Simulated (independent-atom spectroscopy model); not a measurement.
## X-ray reflectivity of ZrN / ZnSe / MoSe₂ / Si

Model calculation of the specular X-ray reflectivity by Parratt recursion with Névot-Croce roughness and Henke factors; no beam divergence or background; θ is the grazing angle of incidence, not 2θ. Photon energy 10000 eV; layers from the top.

```csv
layer,density (g/cm³),thickness (nm),roughness of its top (nm)
ZrN,6.31,4.4,0.15
ZnSe,5.17,16.9,0.96
MoSe₂,6.46,8.82,0.51
Si,2.33,substrate,0.28
```

```tsv
θ (°)	log₁₀ R
0.08	-0.01
0.11	-0.02
0.14	-0.02
0.17	-0.03
0.2	-0.05
0.23	-0.10
0.26	-0.53
0.29	-0.52
0.32	-0.78
0.35	-1.78
0.38	-1.06
0.41	-1.30
0.44	-1.98
0.47	-1.72
0.5	-1.81
0.53	-2.37
0.56	-2.13
0.59	-2.02
0.62	-2.49
0.65	-3.29
0.68	-2.44
0.71	-2.42
0.74	-3.03
0.77	-3.45
0.8	-2.85
0.83	-2.98
0.86	-3.60
0.89	-3.21
0.92	-3.03
0.95	-3.44
0.98	-3.95
1.01	-3.20
1.04	-3.11
1.07	-3.57
1.1	-4.19
1.13	-3.45
1.16	-3.38
1.19	-3.81
1.22	-4.06
1.25	-3.63
1.28	-3.70
1.31	-4.27
1.34	-4.05
1.37	-3.69
1.4	-3.84
1.43	-4.61
1.46	-4.24
1.49	-3.86
1.52	-4.01
1.55	-4.65
1.58	-4.37
1.61	-4.08
1.64	-4.29
1.67	-4.78
1.7	-4.35
1.73	-4.19
1.76	-4.51
1.79	-5.02
1.82	-4.43
1.85	-4.28
```

The reflectivity stays below one half from 0.26° on. Away from its ends the grid shows 14 minima deeper than 0.02 in log₁₀ R, and log₁₀ R is -4.3 at 1.85°. Above the critical angle this step would barely resolve the fastest fringes.
